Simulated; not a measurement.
FeBiO₃ in space group R3m (No. 160; Fe on 3a, Bi on 3a, O on 9b) at seven volumes, DFT-PBEsol with PAW potentials, shape and atoms relaxed at each. One row is withheld.

```tsv
V (Å³/atom)	P (GPa)	gap on the k-mesh (eV)
11.430	10.91	0.14
11.807	6.68	0.31
12.184	3.06	0.44
12.560	0.00	0.55
12.937	?	?
13.314	-4.56	0.73
13.691	-6.22	0.80
```

Problem. Fit the shown pressures and predict the withheld one.

Solution. P = (3/2)B₀(x^(7/2) − x^(5/2))[1 + (3/4)(B′ − 4)(x − 1)] with x = (V₀/V)^(2/3). Least squares on the six rows gives V₀ = 12.567 Å³/atom, B₀ = 90.7 GPa, B′ = 5.08. At V = 12.937, x = 0.9808 and P = -2.44 GPa. The run itself gave -2.53 GPa.

Problem. Do the same for the gap.

Solution. A parabola in y = ln(V/V₀) gives E_g = 0.56 + (3.5)y + (-8)y² eV; at y = 0.0290 that is 0.65 eV. The run gave 0.65 eV.

The first step of the workflow began from a Materials Project structure, measured or hypothetical; the Crystallography Open Database copy checked does not list it. It is not the phase usual at ambient conditions (space group No. 161). The PBEsol relaxation kept the symmetry of its start, as lowered by the spin order. At this level the phase is dynamically unstable (imaginary phonons). Magnetic state: antiferromagnetic, chosen from 5 collinear starts compared on coarse meshes (ties went to the first, and starts can fall back to one state), not a proven ground state. No Hubbard U is applied. Spin–orbit coupling is left out wherever it is not named.

Potentials: the earlier of the program's two PAW sets. The files were generated under PBE; for other functionals the program regenerates the frozen cores, and for LDA and PBEsol the local potential too.
